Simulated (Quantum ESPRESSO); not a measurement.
# Si4Ge3: a curve over strain

A calculation, not a measurement. The program is pw.x of Quantum ESPRESSO 7.5 (plane-wave density functional theory). The cell is made up: 7 atoms on a zincblende/diamond lattice with one site empty, with randomly drawn elements, strain and displacements, not relaxed. PseudoDojo standard norm-conserving files (v0.5 for PBE, v0.4.1 for LDA and PBEsol) set the functional; there is no spin polarisation, spin-orbit coupling or dispersion term, and the masses in the input are unused placeholders. A spin-polarised start on this cell or one of its family kept no moment.

Seven runs add a strain to one cell (shear xy, as the tensor component); the atoms follow the cell and are not relaxed. Stress in the table is positive in tension.

Input of the run at -0.0039:

```
&control calculation='scf', pseudo_dir='./dojo.nc.sr.pbe.v0_5.standard.upf', outdir='./o', disk_io='medium', tprnfor=.true., tstress=.true. /
&system ibrav=0, nat=7, ntyp=2, nbnd=39, ecutwfc=77.98206166, nosym=.true., tot_charge=0,
 occupations='smearing', smearing='fd', degauss=0.0073498644
/
&electrons conv_thr=7.350e-09, electron_maxstep=60, /
ATOMIC_SPECIES
Ge 1.0 Ge.upf
Si 1.0 Si.upf
CELL_PARAMETERS angstrom
5.5848 -0.0239 0.0487
-0.0236 5.5126 -0.017
0.0488 -0.0172 5.446
ATOMIC_POSITIONS angstrom
Si 0.0079 -0.0332 0.085
Si 2.7863 -0.034 2.6988
Ge 2.799 2.7246 0.0404
Si 1.402 1.3461 1.3492
Ge 1.389 4.1463 4.1484
Si 4.2512 1.3269 4.2229
Ge 4.2446 4.0762 1.4008
K_POINTS automatic
6 6 6 1 1 1
```

| added strain | free energy less that of the input shown (eV) | stress xx (GPa) | stress yy (GPa) | stress zz (GPa) | stress xy (GPa) | pressure (GPa) | iterations |
| --- | --- | --- | --- | --- | --- | --- | --- |
| -0.0235 | 0.0548 | 0.66 | -0.75 | -1.44 | -2.58 | 0.51 | 10 |
| -0.0144 | 0.0166 | 0.77 | -0.65 | -1.36 | -1.43 | 0.41 | 10 |
| -0.0039 | 0.0000 | 0.81 | -0.61 | -1.32 | -0.09 | 0.37 | 10 |
| +0.0056 | 0.0101 | 0.76 | -0.64 | -1.33 | 1.11 | 0.41 | 10 |
| +0.0079 | 0.0161 | 0.74 | -0.66 | -1.35 | 1.41 | 0.42 | 10 |
| +0.0196 | 0.0687 | 0.55 | -0.83 | -1.45 | 2.89 | 0.58 | 10 |

Question: one run is left out of the table, at +0.0159. Estimate its stress xy (GPa).

Answer: 2.42. The whole row:

| added strain | free energy less that of the input shown (eV) | stress xx (GPa) | stress yy (GPa) | stress zz (GPa) | stress xy (GPa) | pressure (GPa) | iterations |
| --- | --- | --- | --- | --- | --- | --- | --- |
| +0.0159 | 0.0482 | 0.62 | -0.76 | -1.41 | 2.42 | 0.52 | 10 |

A cubic fit gives a slope of stress xy against the added strain of 127 GPa at zero added strain, with the atoms clamped. Across the table the free energy follows the integral of the stress to within 0.2 meV. A rerun of one of the cells at 1347 eV and a 8 x 8 x 8 mesh moved values by no more than 0.006 eV in energy, 0.02 GPa in stress and 0.004 eV/Å in force.